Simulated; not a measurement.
RbI (rock salt, Fm-3m), a = b = c = 7.1046 Å, α = β = γ = 90.00°; the cell used has 2 atoms.

Relaxed with LDA.

Which orbitals make up the states near the band edges in DFT-LDA with PAW potentials?

Top 1 eV of the valence band: I 5p 95 %. Bottom 1 eV of the conduction band: Rb 5s 40 %, I 5s 8 %, outside the projected shells 47 %. Projections are on Löwdin-orthogonalised atomic valence shells; empty p or d shells of many metals are not among them.

Tabulate the density of states.

States/eV per cell of 2 atoms, in 0.25 eV bins, energy from the valence-band maximum.

```tsv
E (eV)	total	I 5p	Rb 5s	I 5s
-7.85	0.00	0.00	0.00	0.00
-7.60	0.00	0.00	0.00	0.00
-7.35	0.00	0.00	0.00	0.00
-7.10	0.00	0.00	0.00	0.00
-6.85	0.00	0.00	0.00	0.00
-6.60	0.00	0.00	0.00	0.00
-6.35	0.00	0.00	0.00	0.00
-6.10	0.00	0.00	0.00	0.00
-5.85	0.00	0.00	0.00	0.00
-5.60	0.00	0.00	0.00	0.00
-5.35	0.00	0.00	0.00	0.00
-5.10	0.00	0.00	0.00	0.00
-4.85	0.00	0.00	0.00	0.00
-4.60	0.00	0.00	0.00	0.00
-4.35	0.00	0.00	0.00	0.00
-4.10	0.00	0.00	0.00	0.00
-3.85	0.00	0.00	0.00	0.00
-3.60	0.00	0.00	0.00	0.00
-3.35	0.00	0.00	0.00	0.00
-3.10	0.00	0.00	0.00	0.00
-2.85	0.00	0.00	0.00	0.00
-2.60	0.00	0.00	0.00	0.00
-2.35	0.00	0.00	0.00	0.00
-2.10	0.00	0.00	0.00	0.00
-1.85	0.00	0.00	0.00	0.00
-1.60	0.00	0.00	0.00	0.00
-1.35	0.35	0.28	0.06	0.00
-1.10	3.00	2.53	0.41	0.01
-0.85	3.98	3.54	0.33	0.02
-0.60	3.81	3.65	0.05	0.00
-0.35	11.06	10.80	0.02	0.00
-0.10	1.80	1.77	0.00	0.00
0.15	0.00	0.00	0.00	0.00
0.40	0.00	0.00	0.00	0.00
0.65	0.00	0.00	0.00	0.00
0.90	0.00	0.00	0.00	0.00
1.15	0.00	0.00	0.00	0.00
1.40	0.00	0.00	0.00	0.00
1.65	0.00	0.00	0.00	0.00
1.90	0.00	0.00	0.00	0.00
2.15	0.00	0.00	0.00	0.00
2.40	0.00	0.00	0.00	0.00
2.65	0.00	0.00	0.00	0.00
2.90	0.00	0.00	0.00	0.00
3.15	0.00	0.00	0.00	0.00
3.40	0.00	0.00	0.00	0.00
3.65	0.00	0.00	0.00	0.00
3.90	0.03	0.00	0.02	0.00
4.15	0.08	0.00	0.06	0.01
4.40	0.17	0.01	0.10	0.02
4.65	0.60	0.02	0.15	0.03
4.90	1.00	0.03	0.21	0.03
5.15	1.44	0.04	0.30	0.04
5.40	1.94	0.05	0.38	0.04
5.65	2.94	0.06	0.40	0.03
5.90	2.22	0.08	0.61	0.04
6.15	1.45	0.08	0.68	0.03
6.40	2.58	0.12	0.93	0.03
6.65	2.15	0.09	0.51	0.01
6.90	1.82	0.06	0.40	0.00
7.15	2.75	0.06	0.41	0.00
7.40	3.21	0.04	0.20	0.00
7.65	3.09	0.03	0.13	0.00
7.90	2.44	0.02	0.06	0.00
8.15	5.16	0.03	0.06	0.00
8.40	4.14	0.03	0.04	0.00
```

Symmetry was held in the LDA relaxation; phonons on a q-mesh show no instability. Spin–orbit coupling is left out wherever it is not named.

Potentials: the later of the program's two PAW sets.
